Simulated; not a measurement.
### Question
Each is relaxed and computed with r²SCAN (plane waves, PAW). Which is the only one with a gap?
A. PrHSe, P6_3/mmc (Pr on 2c, H on 2d, Se on 2a)
B. BPt2, P6_3/mmc (B on 2c, Pt on 4f)
C. PrH3, I4/mmm (Pr on 2a, H on 4d, H on 2b)
D. ZrH, P4_2/mmc (Zr on 2d, H on 2f)

### Answer
A, PrHSe, P6_3/mmc (Pr on 2c, H on 2d, Se on 2a). PrHSe: gap 0.63 eV; PrH3: metal; BPt2: metal; ZrH: metal. Caveat: open 4f shells can settle in a state that is not the lowest. Spin orders computed, not proven ground states: PrHSe, P6_3/mmc (Pr on 2c, H on 2d, Se on 2a) ferromagnetic; PrH3, I4/mmm (Pr on 2a, H on 4d, H on 2b) ferromagnetic. Standing as an ambient phase not checked: PrHSe, P6_3/mmc (Pr on 2c, H on 2d, Se on 2a); PrH3, I4/mmm (Pr on 2a, H on 4d, H on 2b); BPt2, P6_3/mmc (B on 2c, Pt on 4f); ZrH, P4_2/mmc (Zr on 2d, H on 2f). All cells were relaxed under the symmetry of their starts (and spin orders); stability against distortions was not tested throughout. Rows with no word on spin ran without spin polarisation. No Hubbard U is applied. Spin–orbit coupling is left out wherever it is not named.

Potentials: the later of the program's two PAW sets.
